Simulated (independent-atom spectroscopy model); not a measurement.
Calculated: specular X-ray reflectivity by Parratt recursion with Névot-Croce roughness and Henke factors; no beam divergence or background; θ is the grazing angle of incidence, not 2θ. Photon energy 10000 eV (λ = 1.2398 Å).

Task: A film of Ru lies on Al₂O₃ (density 3.95 g/cm³, roughness 0.39 nm). What thickness, density and surface roughness give this curve?

(θ (°), log₁₀ R): (0.100, -0.01), (0.150, -0.02), (0.200, -0.03), (0.250, -0.05), (0.300, -0.08), (0.350, -0.16), (0.400, -0.37), (0.450, -0.88), (0.500, -2.12), (0.550, -2.02), (0.600, -1.69), (0.650, -1.78), (0.700, -2.13), (0.750, -2.86), (0.800, -4.86), (0.850, -3.05), (0.900, -2.78), (0.950, -2.82), (1.000, -3.07), (1.050, -3.56), (1.100, -4.35), (1.150, -4.08), (1.200, -3.74), (1.250, -3.67), (1.300, -3.79), (1.350, -4.05), (1.400, -4.41), (1.450, -4.60), (1.500, -4.52), (1.550, -4.44), (1.600, -4.47), (1.650, -4.59), (1.700, -4.78), (1.750, -4.95), (1.800, -5.04), (1.850, -5.06), (1.900, -5.09), (1.950, -5.16), (2.000, -5.27), (2.050, -5.39)

Result: The curve was made with thickness 10.2 nm, density 12.25 g/cm³ and roughness 0.85 nm. In a fit the fringe spacing fixes the thickness, the fringe contrast, and the critical angle where the film's is the higher one, the density, and the decay at high angle the roughness. Three successive clear minima on this grid, from 0.8° to 1.45°, give λ/(2Δsin θ) ≈ 11 nm without a refraction correction.
